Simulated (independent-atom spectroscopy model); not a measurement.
# SmAlGa: ion backscattering

Material: SmAlGa, density 6.116 g/cm³ (from a DFT-relaxed cell). Calculated for a thin film: kinematic factor at the mean atomic weight, Rutherford cross section in the laboratory frame with L'Ecuyer screening, area = atoms × cross section. Energy loss, isotope splitting and nuclear resonances are left out, resolution is ideal, and atoms about as light as the ion give no peak.

Conditions: 0.3 MeV ¹H ions, scattering angle 165°.

```csv
energy (keV),assignment,relative intensity,kinematic factor,cross section (b/sr)
259.0,Al,4.5,0.8634,2.50
283.4,Ga,25.6,0.9448,14.1
292.2,Sm,100.0,0.9740,55.0
```

Question: How do the shares of the listed intensity compare with the atomic fractions?

Answer: Sm: 76.8 % of the intensity, 33.3 % of the atoms; Ga: 19.7 % of the intensity, 33.3 % of the atoms; Al: 3.5 % of the intensity, 33.3 % of the atoms. The Rutherford cross section grows roughly as Z².
